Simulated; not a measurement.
Input:

Input:
```yaml
crystal:
  lattice:
    - [0.0, 2.8015957815, 2.8015957815]
    - [2.8015957815, 0.0, 2.8015957815]
    - [2.8015957815, 2.8015957815, 0.0]
  atoms:
    - { symbol: Ce, position: [0.0, 0.0, 0.0], spin: 0.24 }
    - { symbol: S, position: [0.5, 0.5, 0.5], spin: 0.0 }
kpoints:
  mp_grid: { grid: [13, 13, 13] }
basis: { xc_grid: 2 }
hamiltonian:
  xc: pbesol
  pseudopotentials: { kind: paw }
magnetization: { spin_polarized: true }
scf:
  occupations: { method: gaussian, width: 0.05 }
relax:
  f_tol: 0.002
  max_steps: 60
  cell: { stress_tol: 0.008 }
output: { eigenvalues: true, populations: true }
```

Output (shortened):

```
WARN where an SCF of this run starts from atoms to list the orders of its open shells, Ce (site 0, from 0) starts with 0.97 μB on its 4f shell, in the place of …
Ce: projections on atomic orbitals take those of the free atom [Kr 4d10] 4f1 5s2 5p6 5d1 6s2, of charge +0.00 (hamiltonian.pseudopotentials.projection_atoms) …
Pseudopotential: Ce, paw, valence charge 12
Pseudopotential: S, paw, valence charge 6
Functional definition: PBEsol
Crystal: 2 atoms, lattice volume = 43.979 Å³
Basis set: ecut = 420 eV, 869 PW (Γ), exchange–correlation on 54×54×54 points (8 copies of the dense FFT grid, shifted against one another)
Bands: 19, of which v1, the nominal top of the filled ones, is band 9 counted from 1 (8 counted from 0)
Symmetry: 48 space group operations
Space group: Fm-3m (ITA 225), of the structure as read, at distance tolerance 3.5e-5 Å
k-points: 84 of 2197
Starting moments: Σ|m| = 0.24 μB on 1 of 2 sites
Mixer restart at iter 1: flushing history
spin=Collinear: Kerker preconditioning applied to the charge; magnetization (m = ρ↑ − ρ↓) channel mixes plain (no charge-response kernel on spin).
WARN: the starting moments were not kept: the SCF closed with an absolute magnetisation of 1.9e-5 μB, where they sum to 0.24 μB in size (1 site) …
SCF 1 converged in 12 iterations: F = -7373.917856 eV  dr2 = 9.44e-10
relax step   1: F+E_penalty+E_count = -7373.91785626 eV  Δ(F+E_penalty+E_count) = +0.000e0 eV  max|allowed force component| = 0.0 eV/Å  Δτ_max = 0.0000 Å  P = -0.074 GPa  Ω = 43.979 Å³  (12 SCF iters, dr2 threshold 1.00e-7 eV, accepted)
Crystal: 2 atoms, lattice volume = 43.896 Å³
Starting moments: Σ|m| = 0.24 μB on 1 of 2 sites; this step starts from the density that it was given
spin=Collinear: Kerker preconditioning applied to the charge; magnetization (m = ρ↑ − ρ↓) channel mixes plain (no charge-response kernel on spin).
the starting moments were not kept: the SCF closed with an absolute magnetisation of 2.4e-6 μB, where they sum to 0.24 μB in size (1 site) …
SCF 2 converged in 7 iterations: F = -7373.917855 eV  dr2 = 3.20e-9
relax step   2: F+E_penalty+E_count = -7373.91785488 eV  Δ(F+E_penalty+E_count) = +1.384e-6 eV  max|allowed force component| = 0.0 eV/Å  Δτ_max = 0.0000 Å  P = +0.114 GPa  Ω = 43.896 Å³  energy of the carried Pulay correction = +8.824e-6 eV  (7 SCF iters, dr2 …
Crystal: 2 atoms, lattice volume = 43.946 Å³
spin=Collinear: Kerker preconditioning applied to the charge; magnetization (m = ρ↑ − ρ↓) channel mixes plain (no charge-response kernel on spin).
the starting moments were not kept: the SCF closed with an absolute magnetisation of 2.0e-9 μB, where they sum to 0.24 μB in size (1 site) …
SCF 3 converged in 10 iterations: F = -7373.917867 eV  dr2 = 2.90e-13
relax step   3: F+E_penalty+E_count = -7373.91786742 eV  Δ(F+E_penalty+E_count) = -1.116e-5 eV  max|allowed force component| = 0.0 eV/Å  Δτ_max = 0.0000 Å  P =  0.000 GPa  Ω = 43.946 Å³  energy of the carried Pulay correction = +3.485e-6 eV  (10 SCF iters, accepted)
Crystal: 2 atoms, lattice volume = 43.946 Å³
spin=Collinear: Kerker preconditioning applied to the charge; magnetization (m = ρ↑ − ρ↓) channel mixes plain (no charge-response kernel on spin).
the starting moments were not kept: the SCF closed with an absolute magnetisation of 4.3e-8 μB, where they sum to 0.24 μB in size (1 site) …
SCF 4 converged in 6 iterations: F = -7373.917864 eV  dr2 = 1.58e-13
relax step   4: F+E_penalty+E_count = -7373.91786445 eV  Δ(F+E_penalty+E_count) = +2.971e-6 eV  max|allowed force component| = 0.0 eV/Å  Δτ_max = 0.0000 Å  P =  0.000 GPa  Ω = 43.946 Å³  stress off target by 1.92e-4 GPa  SCF on the basis re-selected at this …
the relaxation's final electronic state is not compared with the one that a single-point calculation of its input finds at the relaxed geometry …
SCF converged after 6 iterations
Stability not checked: this state was not tested for a lower state beside it, because too few of the mixer's solves of this state at the end of the SCF gave a …
Magnetization:  0.0000 μB (9.0000 up, 9.0000 down)
Absolute magnetization: 0.0000 μB (∫|ρ↑−ρ↓|, with the PAW one-centre terms)
Spin contamination: 0.0000 ħ² per cell (⟨S²⟩ above its minimum at these occupations)
Per-site moments (μB) at R_I (Å): [(-3.5958587354437e-8, 1.1553688455440192), (9.574450257545524e-10, 1.1553688455440192)]
Free energy (F): -7373.917864 eV
Harris-Foulkes:  -7373.917864 eV  (|F-HF|=1.82e-12)
Internal energy: -7373.913373 eV  (E = F + TS)
E sigma→0 (E₀):  -7373.915619 eV
Entropy (-TS):   -0.004491 eV (-2.246 meV/atom)
Fermi energy:    13.469841 eV
--- Per-component energies (eV) ---
  E_band       = 13.525870
  E_kinetic    = 483.269366
  E_local      = -428.771041  (includes V_loc(G=0)·N_el)
  E_nonlocal   = -13.192657
  E_hartree    = 140.622989
  E_xc         = -320.759322
  E_vxc        = -338.360380  (∫ρ·V_xc dr)
  E_paw        = -5972.980846  (= ΣΔE_a)
  E_vpaw       = 29.334608  (= ΣTr[D̂ρ^β])
  E_aug_tail   = 0.000002  (compensation charges beyond the density's cutoff)
  E_ewald      = -1262.390109
  E_core_change = 0.288245  (= ΣΔE_core)
  E_smearing   = -0.004491  (= −TS)
  E_closure    = 0.000000  (closes the sum)
  Σ components = -7373.917864   (vs F -7373.917864, Δ=0.00e0)
--- Forces (eV/Å), atoms counted from 1 ---
  atom   1  Ce     0.00000000     0.00000000     0.00000000
  atom   2  S      0.00000000     0.00000000     0.00000000
  max |Σ_I F_I| component: 0.0 eV/Å
--- Stress (GPa, compression-positive) ---
       -0.000192       0.000000       0.000000
        0.000000      -0.000192       0.000000
        0.000000       0.000000      -0.000192
  P = ⅓ Tr σ = -0.0002 GPa (-0.002 kbar)
--- Band table (eV; the first three rows and the last of 168) ---
  k-point 0 ↑: bands = ["-21.2492", "-3.7877", "-3.7877", "-3.7877", "-0.5751", "10.2265", "10.2265", "10.2265", "13.5322", "13.6583", "13.6583", "13.6583", "14.0624", "14.0624", "14.0624", "14.6871", "14.6871", "14.6936", "14.6936"]
  k-point 1 ↑: bands = ["-21.2434", "-3.9091", "-3.7918", "-3.7918", "-0.4330", "10.0067", "10.0864", "10.0864", "13.3366", "13.6564", "13.6564", "13.8235", "14.0631", "14.1103", "14.1103", "14.3863", "14.3863", "14.7513", "15.3319"]
  k-point 2 ↑: bands = ["-21.2273", "-4.2045", "-3.8032", "-3.8032", "-0.0782", "9.4645", "9.7450", "9.7450", "13.1837", "13.6538", "13.6538", "13.9331", "14.0451", "14.0451", "14.0652", "14.5913", "14.5913", "14.9353", "16.2567"]
  k-point 83 ↓: bands = ["-21.1161", "-4.5375", "-4.3702", "-4.2840", "0.2699", "8.6074", "9.7439", "9.8137", "13.1946", "13.4257", "13.8247", "13.8303", "13.8953", "13.9857", "14.0509", "15.2782", "15.7547", "17.7953", "18.2640"]
--- Relaxed structure (3 steps of the walk, 2 accepted, 1 SCFs on fresh bases) ---
  F+E_penalty+E_count = -7373.91786445 eV   max|allowed force component| = 0.0 eV/Å   (the final SCF, on the basis selected at the relaxed cell)
  cell:  # Å, volume = 43.9461 Å³
    - [0.0, 2.800894171015804, 2.800894171015804]
    - [2.800894171015804, 0.0, 2.800894171015804]
    - [2.800894171015804, 2.800894171015804, 0.0]
  atoms:
    - { symbol: Ce, position: [1.8398499418106731e-47, -1.8072862260264133e-47, -2.3608693943588286e-47] }
    - { symbol: S, position: [0.5, 0.5, 0.5] }
--- Löwdin populations: 2 sites ---
  site symbol       q [e]    m [muB]
     0     Ce     11.9704     0.0000
     1      S      5.9492     0.0000
  spilling = 0.004463 (of n_electrons = 18.000000)
```

Cost: about 80 core-seconds (a rough figure) on shared cores.

The workflow started from an entry of the Crystallography Open Database (COD). Whether it is the stable phase at ambient conditions was not checked. The PBEsol relaxation kept the symmetry of its start; whether a distortion lowers the energy is not shown. The workflow began spin-polarised and lost its moments, and whether a magnetic state lies lower was not tested. Real CeS has localised 4f electrons with local moments, which this non-magnetic state lacks, and its measured cell is larger than the one relaxed here. The cell computed holds one magnetic atom, so no antiferromagnetic order was within reach. The 4f shell is in the valence. No Hubbard U is applied. Scalar-relativistic: spin–orbit coupling is off unless named, which matters more the heavier the elements.

Potentials: the later of the program's two PAW sets.

The program is a plane-wave DFT code.
